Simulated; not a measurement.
**ThPb**

Computed with an electronic-structure code (plane waves, PAW, 420 eV cutoff): LDA, scalar-relativistic, no spin polarisation, Γ-centred 10×10×10 mesh, 0.05 eV Gaussian smearing. The datasets are the program's generated set soft_2.

```xyz
4
Lattice="-2.3106 2.3106 5.3753 2.3106 -2.3106 5.3753 2.3106 2.3106 -5.3753" Properties=species:S:1:pos:R:3 pbc="T T T"
Th    0.0000    0.0000    0.0000
Th    0.0000    2.3106    2.6877
Pb    0.0000    0.0000    5.3753
Pb    2.3106    0.0000    2.6877
```

The chain of runs began from a cell as deposited in COD, expanded in volume. The relaxation kept the space group but changed the cell's proportions, one axis by 4 % at equal volume, so the results may not describe the measured structure. The database's entry of this formula in the relaxed cell's space group, I4_1/amd, has axes of 4.545 × 4.545 × 11.288 Å and 29.15 Å³/atom (1961), the relaxed one 4.621 × 4.621 × 10.751 Å and 28.70.

The run above is the reference. The same cell was run again with other input settings; several of them aren't fit for production, so the rows show the settings' effect and aren't properties of the material.

| keys changed | outcome | ΔE (meV/atom) | P (GPa) | gap on the mesh (eV) | cell moment (μB) | largest force component (eV/Å) | SCF iterations | rough core-seconds | new warnings |
| --- | --- | --- | --- | --- | --- | --- | --- | --- | --- |
| none (reference) | converged | 0.0 | -0.1 | metal | – | 0.000 | – | – | – |
| scf.eigensolver.kind: "davidson"; basis.precision: "f64"; scf.occupations.method: "gaussian" → "methfessel_paxton" | converged | 0.0 | -0.1 | metal | – | 0.000 | 6 | 60 | – |

ΔE is the energy with the smearing extrapolated to zero. It is left out where the change alters the Hamiltonian or the spin treatment. The varied runs start from atomic densities (corrected by the program's trained start where that serves), with the default search for lower states unless a row changes it.

Problem. What happens with these changes: hamiltonian.dispersion: "d4"; basis.ecutwfc: 420 → "58.8 Ry"?

Solution. outcome converged, P (GPa) -3.0, gap on the mesh (eV) metal, largest force component (eV/Å) 0.000, SCF iterations 7, rough core-seconds 120, new warnings dispersion damping borrowed.

The pair part of a dispersion correction pulls inward (a three-body part mostly pushes out), and in metals and ionic crystals with large ions it often overbinds.

1 further run (cut off, refused for memory, with changed atoms or starts, or in doubt) is left out.

Of the reference: These numbers lack spin–orbit coupling.

Hardware used for the timed runs behind this: 4 threads of Arm Neoverse N1. The hosts were shared with other jobs. The program was a development build.
